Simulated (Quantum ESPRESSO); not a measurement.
# BiF3 (changed cell): field gradients at the nuclei

```yaml
crystal:
  lattice:
    - [4.14455, 0.00000, 0.00000]
    - [-2.07227, 3.58929, 0.00000]
    - [0.00000, 0.00000, 6.95776]
  atoms:
    - { symbol: Bi, position: [0.33333, 0.66667, 0.25000] }
    - { symbol: Bi, position: [0.66667, 0.33333, 0.75000] }
    - { symbol: F, position: [0.00000, 0.00000, 0.75000] }
    - { symbol: F, position: [0.00000, 0.00000, 0.25000] }
    - { symbol: F, position: [0.66667, 0.33333, 0.07896] }
    - { symbol: F, position: [0.33333, 0.66667, 0.92104] }
    - { symbol: F, position: [0.33333, 0.66667, 0.57896] }
    - { symbol: F, position: [0.66667, 0.33333, 0.42104] }
```
The cell was made here from a computed Materials Project entry: strained by -1 % along the unique axis and by +0.5 % across it, atoms relaxed (PBE without dispersion, pw.x of a modified build of Quantum ESPRESSO, symmetry kept). The parent is BiF3 in P6₃/mmc; whether this form has been observed was not checked. Stability against distortions was not tested.

Convention: |Vzz| is the largest principal value, η_Q = (Vxx − Vyy)/Vzz, |C_Q| = |eQVzz/h|. Cores are frozen. Against all-electron runs on small test molecules, this scheme's |Vzz| missed by −6 to +4 % (−29 % in KF) on F. Bi had no test against all-electron runs. Spin–orbit coupling is left out, a limit on Bi.

Quadrupole moments taken as inputs (sizes, barn, from the tables of PySCF and pymatgen): ²⁰⁹Bi 0.516.

Question: What do the calculations give at each independent site (field gradients by the PAW reconstruction of the field gradient on a scalar-relativistic PBE ground state (Quantum ESPRESSO, JTH datasets), 22.5 Ha, k-mesh 6×6×3 through Γ)?

Answer: 
| site | site symmetry | Vzz (10²¹ V/m²) | η_Q | ∣C_Q∣ (MHz) |
|---|---|---|---|---|
| Bi (atoms 1, 2) | -6m2 | -23.34 | 0.00 | 291 (²⁰⁹Bi) |
| F1 (atoms 3, 4) | -6m2 | -7.34 | 0.00 | – |
| F2 (atoms 5, 6, 7, 8) | 3m | 3.02 | 0.00 | – |
